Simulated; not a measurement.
**K2TiTe3O12 — quadrupolar parameters**

The cell is a computed structure from the Materials Project (it need not be an observed phase).

Space group C2 (No. 5); a = 12.4746, b = 7.2566, c = 7.2174 Å, β = 124.91°.

| site | Wyckoff | site symmetry | x | y | z |
| --- | --- | --- | --- | --- | --- |
| K | 4c | 1 | 0.1405 | 0.9667 | 0.3877 |
| Ti | 2a | 2 | 0.5000 | 0.9973 | 0.0000 |
| Te4 | 4c | 1 | 0.2502 | 0.2489 | 0.9993 |
| Te6 | 2b | 2 | 0.5000 | 0.9984 | 0.5000 |
| O7 | 4c | 1 | 0.8266 | 0.9993 | 0.0733 |
| O8 | 4c | 1 | 0.4333 | 0.0015 | 0.6794 |
| O9 | 4c | 1 | 0.6280 | 0.8074 | 0.0679 |
| O10 | 4c | 1 | 0.6264 | 0.1987 | 0.6740 |
| O11 | 4c | 1 | 0.6268 | 0.1930 | 0.0667 |
| O12 | 4c | 1 | 0.6277 | 0.8006 | 0.6732 |

One atom of each set is listed; the run and its k-mesh use a cell of 18 atoms with edges of 7.22, 7.22, 7.22 Å.

Level of theory: DFT, r2SCAN, plane waves and PAW, scalar-relativistic, 500 eV cutoff, Γ-centred 4×4×4 k-points, Fermi–Dirac smearing 0.02 eV.

V_zz is the principal component of the electric field gradient with the largest magnitude, η = (V_xx − V_yy)/V_zz and C_Q = eQV_zz/h.

³⁹K: I = 3/2, Q = 60.30 mb; ⁴⁹Ti: I = 7/2, Q = 247.0 mb; O-17: I = 5/2, Q = -25.58 mb. Q values from Pyykkö, Mol. Phys. 116, 1328 (2018).

| site | atoms | first shell | V_zz (10²¹ V/m²) | η | C_Q (MHz) |
| --- | --- | --- | --- | --- | --- |
| K | 2 | 3 O at 2.92–3.01 Å; also 4 O at 3.22–3.39 Å | 0.21 | 0.87 | 0.306 |
| Ti | 1 | 6 O at 1.95–1.97 Å | -1.01 | 0.04 | -6.04 |
| Te4 | 2 | 6 O at 1.89–1.98 Å | -16.76 | 0.22 | – |
| Te6 | 1 | 6 O at 1.90–1.98 Å | -16.35 | 0.22 | – |
| O7 | 2 | 2 Te at 1.97–1.98 Å, angle 133°; also 1 K at 3.22 Å | 13.94 | 0.72 | -8.62 |
| O8 | 2 | 1 Te at 1.90 Å, 1 Ti at 1.96 Å, angle 139°; also 1 K at 3.01 Å | 13.52 | 0.18 | -8.36 |
| O9 | 2 | 1 Te at 1.90 Å, 1 Ti at 1.95 Å, angle 139°; also 1 K at 3.32 Å | 13.49 | 0.17 | -8.34 |
| O10 | 2 | 2 Te at 1.98 Å, angle 133°; also 1 K at 2.92 Å | 13.78 | 0.72 | -8.52 |
| O11 | 2 | 1 Te at 1.89 Å, 1 Ti at 1.97 Å, angle 138°; also 1 K at 2.98 Å | 13.66 | 0.17 | -8.45 |
| O12 | 2 | 2 Te at 1.97 Å, angle 133°; also 1 K at 3.24 Å | 13.85 | 0.73 | -8.57 |

At O7, O10 and O12 V_zz runs parallel to the line that joins its two neighbours (within 1°) in each case.

Te has no stable isotope with a ground-state quadrupole moment in the table, so no C_Q is given.

At this cell the r2SCAN pressure is -6 GPa, so with r2SCAN the cell would shrink if it were relaxed. The entry's cell may itself be off. The largest force is 0.5 eV/Å, so the atoms aren't at the calculated equilibrium and relaxing them would move these values. Without spin–orbit coupling the gradients at and beside Te can be off by some per cent, at some sites by more.

Hardware: 1 thread of Arm Neoverse V1 (aarch64; 8 cores open to the job, memory cap 2.5 GiB, no GPU), a shared host with a load of 0.9 a core. Wall time 4 min, CPU time 4 min, peak memory 1.3 GiB.
